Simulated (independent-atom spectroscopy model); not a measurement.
**X-ray reflectivity of BaTiO₃ / GaN**

Model calculation of the specular X-ray reflectivity by Parratt recursion with Névot-Croce roughness and Henke factors; no beam divergence or background; θ is the grazing angle of incidence, not 2θ. Photon energy 17479.3 eV; layers from the top.

| layer | density (g/cm³) | thickness (nm) | roughness of its top (nm) |
| --- | --- | --- | --- |
| BaTiO₃ | 6.01 | 4.29 | 0.74 |
| GaN | 6.15 | substrate | 0.59 |

(θ (°), log₁₀ R): (0.100, -0.02), (0.150, -0.10), (0.200, -1.36), (0.250, -2.03), (0.300, -2.50), (0.350, -2.85), (0.400, -3.14), (0.450, -3.41), (0.500, -3.68), (0.550, -3.98), (0.600, -4.30), (0.650, -4.65), (0.700, -4.99), (0.750, -5.31), (0.800, -5.57), (0.850, -5.79), (0.900, -6.01), (0.950, -6.26), (1.000, -6.56), (1.050, -6.91), (1.100, -7.34), (1.150, -7.82), (1.200, -8.30), (1.250, -8.63), (1.300, -8.79), (1.350, -8.95)

The reflectivity stays below one half from 0.2° on. Away from its ends the grid shows no minima deeper than 0.02 in log₁₀ R, and log₁₀ R is -9.0 at 1.35°.
